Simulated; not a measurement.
Level of theory: DFT PBE, scalar-relativistic, plane waves, PAW. All cells share a 420 eV cutoff and Γ-centred k meshes spaced about 0.3 Å⁻¹ or finer (0.25 for metals, 2π included). No spin polarisation in the final relaxations.

All energies are static (0 K, no zero-point motion). All come from trial cells, and lower structures may exist.

**Question.** Order these relaxed structures of LiH₃O₂ by energy, lowest first, with the energy over the lowest of them.
1.

```
CELL_PARAMETERS angstrom
3.74474 -3.24891 0.00000
3.74474 3.24891 0.00000
-2.46400 0.00000 4.51760
ATOMIC_POSITIONS crystal
Li 0.46877 0.46877 0.24403
Li 0.53123 0.53123 0.75597
H 0.19982 0.19982 0.48241
H 0.80018 0.80018 0.51759
H 0.06821 0.70853 0.86228
H 0.29147 0.93179 0.13772
H 0.93179 0.29147 0.13772
H 0.70853 0.06821 0.86228
O 0.73205 0.73205 0.63673
O 0.26795 0.26795 0.36327
O 0.27683 0.72317 0.00000
O 0.72317 0.27683 0.00000
```

2.

```
CELL_PARAMETERS angstrom
2.35983 -6.03402 0.00000
2.35983 6.03402 0.00000
-1.11723 0.00000 3.16332
ATOMIC_POSITIONS crystal
Li 0.82970 0.17030 0.75000
Li 0.17030 0.82970 0.25000
H 0.77993 0.53551 0.69287
H 0.22007 0.46449 0.30713
H 0.46449 0.22007 0.80713
H 0.00000 0.00000 0.50000
H 0.53551 0.77993 0.19287
H 0.00000 0.00000 0.00000
O 0.07454 0.92546 0.75000
O 0.67044 0.32956 0.75000
O 0.92546 0.07454 0.25000
O 0.32956 0.67044 0.25000
```

3.

```
CELL_PARAMETERS angstrom
10.76849 0.00000 0.00000
0.00000 3.34259 0.00000
0.00000 0.00000 3.31654
ATOMIC_POSITIONS crystal
Li 0.75000 0.50000 0.21801
Li 0.25000 0.50000 0.78199
H 0.25000 0.00000 0.01420
H 0.75000 0.00000 0.98580
H 0.91376 0.00000 0.84384
H 0.58624 0.00000 0.84384
H 0.41376 0.00000 0.15616
H 0.08624 0.00000 0.15616
O 0.64171 0.00000 0.07482
O 0.35829 0.00000 0.92518
O 0.85829 0.00000 0.07482
O 0.14171 0.00000 0.92518
```

**Answer.** 1 (0 meV/atom), 2 (74 meV/atom), 3 (162 meV/atom). Forms: 1 C2/m; 2 C2/c; 3 Pmma.

Weakly bound directions are ill-defined at this level, which has no dispersion term (C2/m, Pmma), and this can change margins and order among such cells. With hydrogen, zero-point motion can shift such differences by 10 meV/atom or more. With atoms moved at random, C2/c (by 105 meV/atom) fell into a lower structure. Without a clear test, and held by symmetry: C2/m and Pmma. The part of the Crystallography Open Database at hand lists LiH3O2 in space group No. 12, among them C2/m; no cell here was matched to those entries. Some candidate types were left out of the draw beforehand, so a known form may be missing.

Cost: 6 of the runs behind this (inputs of 12 atoms; 3 unconverged or failed) lasted 7.5 to 41 s of wall time each (median 16 s), on one thread of AMD EPYC 9R45 (Zen 5). Launch command: `dft run input.yaml --threads 1 --pin off --max-ram 2560MiB --backend cpu --events-out ev --progress --plain --runs-dir out`. The hosts were shared, so the times are rough. The program was a development build.
